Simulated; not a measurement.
BP2:
```
BP2
1.0
    4.56703     0.00000     0.00000
    0.00000     4.56703     0.00000
    0.00000     0.00000    30.00000
B P
2 4
Direct
  0.00000   0.00000   0.50000
  0.50000   0.50000   0.50000
  0.16707   0.66707   0.53309
  0.83293   0.33293   0.53309
  0.66707   0.83293   0.46691
  0.33293   0.16707   0.46691
```
The layer is periodic in x and y and isolated along z.

Relaxed with PBE.

Question: All from the unnamed program at the PBE level (PAW), unless another level is named. Give the electronic character.

Answer: metallic.

Question: Give the work function.

Answer: 5.14 eV.

Space group P-42_1m (buckled pentagonal (penta-graphene)-type). The layer was typed in or built on a layer type; whether it exists free-standing was not checked. The cell was relaxed with PBE under the symmetry of its start; whether a distortion lowers the energy is not shown.

Potentials: the later of the program's two PAW sets.
